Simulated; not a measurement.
TiPbO₃:
```yaml
crystal:
  lattice:
    - [3.85877, 0.00000, 0.00000]
    - [0.00000, 3.85877, 0.00000]
    - [0.00000, 0.00000, 4.26962]
  atoms:
    - { symbol: Ti, position: [0.50000, 0.50000, 0.58316] }
    - { symbol: Pb, position: [0.00000, 0.00000, 0.12350] }
    - { symbol: O, position: [0.00000, 0.50000, 0.49396] }
    - { symbol: O, position: [0.50000, 0.00000, 0.49396] }
    - { symbol: O, position: [0.50000, 0.50000, 0.99563] }
```

Relaxed with PBEsol. Special points in fractions of this cell's reciprocal vectors: Γ (0.000, 0.000, 0.000); X (0.000, 0.500, 0.000); M (0.500, 0.500, 0.000); Z (0.000, 0.000, 0.500); R (0.000, 0.500, 0.500); A (0.500, 0.500, 0.500).

Task: List the band energies nearest the valence-band maximum at these points for PBEsol (plane waves, PAW).

Result: In eV from the valence-band maximum; about four levels below and three above (degenerate sets whole), none deeper than 8.9 eV; points with the same levels are listed once.

```json
[
 {"k": "Γ", "below": "-2.10 -2.09 -1.45 -1.45", "above": "1.71 3.06 3.06"},
 {"k": "X", "below": "-2.38 -2.26 -1.99 0.00", "above": "2.90 3.20 3.23"},
 {"k": "M", "below": "-2.96 -2.96 -2.25 -1.98 -0.58", "above": "3.04 3.36 3.36"},
 {"k": "Z", "below": "-2.21 -1.35 -1.35 -0.68", "above": "1.71 2.65 3.68 3.68"},
 {"k": "R", "below": "-2.86 -2.10 -1.13 -0.99", "above": "3.02 3.58 3.73"},
 {"k": "A", "below": "-3.90 -0.95 -0.95 -0.60", "above": "3.25 3.25 3.73"}
]
```

Space group P4mm. The PBEsol relaxation kept the symmetry of its start; of distortions, only those at the zone centre were tested. The run is not spin-polarised. Spin–orbit coupling is left out wherever it is not named.

Potentials: the earlier of the program's two PAW sets. The files were generated under PBE; for other functionals the program regenerates the frozen cores, and for LDA and PBEsol the local potential too.
